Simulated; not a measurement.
According to HSE06 (plane waves, PAW), KF in the CsCl type structure (Pm-3m) relaxes to a = 3.220 Å. K has 8 nearest neighbours from 2.79 Å (cubic); F has 8 nearest neighbours from 2.79 Å (cubic).

It is gapped at this level: 8.60 eV (indirect). The valence maximum lies at M and the conduction minimum at Γ.

An equation-of-state fit gives a bulk modulus of 36.6 GPa. Bader charges are K +0.88, F -0.88 e.

The workflow started from a Materials Project entry (that database holds measured and hypothetical structures alike); the Crystallography Open Database copy checked does not list it. It is not the phase usual at ambient conditions (space group No. 225). Symmetry was held in the HSE06 relaxation; whether a distortion lowers the energy is not shown. The hybrid was solved on a coarse mesh, the path and, where they were found, the r²SCAN edge points; its band edges are the extreme levels among these.

Potentials: the later of the program's two PAW sets.
